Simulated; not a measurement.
**Formation energy of PaTe2 in the fluorite structure**

Level of theory: DFT, PBE, scalar-relativistic, collinear spin; plane waves to 420 eV with PAW datasets, Γ-centred 8×8×8 mesh, 0.05 eV Gaussian smearing. The datasets are the program's generated set soft_2.

This is a trial structure made by placing the elements on a prototype's sites, so it needn't be the stable form.

It takes space group Fm-3m (No. 225, cubic). Conventional cell: a = 7.412 Å, b = 7.412 Å, c = 7.412 Å, α = 90.00°, β = 90.00°, γ = 90.00°. Pa (site symmetry m-3m) has 8 Te at 3.21 Å as nearest neighbours. Te (site symmetry -43m) is surrounded by 4 Pa at 3.21 Å. (Shells end 15 % past the nearest neighbour.)

The elements were computed in their standard states with the same datasets, cutoff and functional (metals past bismuth relaxed, though not below 94.5 % of their measured volumes, the rest of the way estimated from pressure and bulk modulus). The compound's run is ferromagnetic, with site spin moments Pa 0.97 μB. Absolute energies hang on the potentials; compare differences alone.

Energy of the relaxed cell (3 atoms, smearing extrapolated to zero): -27609.882 eV. Elements, in eV/atom: Pa -13647.811, Te -6979.958.

Q: What is the formation energy?

A: [-27609.882 − (1 × -13647.811 + 2 × -6979.958)] / 3 = -0.72 eV/atom, or -69 kJ per mole of atoms.

The value is for 0 K, without zero-point energy. A negative value shows stability against the elements alone, not against other compounds or structures.

Bader charges against formal ones: Pa +1.75 (+4), Te −0.88 (−2). The cations give up 44 % of the formal charge; Bader charges stay under formal ones because the anions' density reaches into the cations' basins, the more so the higher the formal charge and the softer the anion.

Formal charges Pa⁴⁺, Te²⁻ leave Pa⁴⁺ with an open 5f¹ shell. Nothing in this functional splits the part-filled shell enough, so f states lie at the Fermi level.

Without a U or exact exchange the f states pile up at the Fermi level, so the metal found here may be the functional's error. For elements this heavy, spin–orbit coupling would shift levels and gaps; it isn't included here. The run wasn't fully tested for a lower electronic state. The order of the orbitals lowers the symmetry, along an axis that is one of several equivalent ones. Site moments are of spin, integrated over atomic spheres. Only parallel moments were tried, so the real magnetic order may be another.

Timing: 8 of the runs behind this (inputs of 3 atoms) took 53 s to 3.6 min of wall time each (median 3.4 min), on 2 threads of Arm Neoverse N1. Launch command: `dft run input.yaml --threads 2 --pin off --max-ram 3072MiB --backend cpu --events-out ev --progress --plain --runs-dir out`. The hosts were shared with other jobs. The program was a development build.
